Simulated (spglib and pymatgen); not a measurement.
**Te₃As₂ in C2/m**

Space group C2/m (No. 12); a = 15.003 Å, b = 4.035 Å, c = 10.155 Å, α = 90.00°, β = 94.30°, γ = 90.00°

```
atom  site  symmetry       x       y       z
----  ----  --------  ------  ------  ------
Te      4i         m  0.0404  0.0000  0.2884
Te      4i         m  0.2221  0.0000  0.6667
Te      4i         m  0.3684  0.0000  0.0282
As      4i         m  0.3788  0.0000  0.5653
As      4i         m  0.2072  0.0000  0.1414
```

Q: Decompose the zone-centre vibrations into irreducible representations and say which are IR or Raman active.

A: Point group 2/m, 10 atoms in the primitive cell, 30 modes. Γ = 10Ag + 5Bg + 5Au + 10Bu. Acoustic: Au + 2Bu. IR active: 4Au + 8Bu. Raman active: 10Ag + 5Bg. Silent: none. (Labels as in phonopy's character tables, standard setting.)

Structure: Materials Project mp-484, relaxed with DFT. (spglib and pymatgen; tolerance 0.01 Å.)
